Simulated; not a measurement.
Te2Ru in space group Pnnm (No. 58; Ru on 2a, Te on 4g), PBE in a plane-wave PAW code, all energies at zero smearing, with the estimated change up to a 700 eV cutoff added, with one set of potentials and settings (totals compare only within such a set). Cell of 6 atoms (2 Ru, 4 Te): -39679.090 eV.

```tsv
element	reference phase	E (eV/atom)
Ru	P6_3/mmc, 2 atoms in the cell	-5878.6876
Te	P3_221, 3 atoms in the cell	-6979.9590
```

Formation energy per atom, worked out: (-39679.090 − 2×(-5878.6876) − 4×(-6979.9590))/6 = -0.313 eV/atom (-30 kJ per mol of atoms), at 0 K, without zero-point energy or fitted corrections.

The workflow started from an entry of the Crystallography Open Database (COD), which files this formula under 2 space groups. Its standing as an ambient phase is unchecked. The cell was relaxed with PBE under the symmetry of its start; its stability against distortions is not shown here. The run is not spin-polarised. The references are the lowest solids computed at this level, not always the standard phases. Spin–orbit coupling is left out wherever it is not named.

Potentials: the later of the program's two PAW sets.
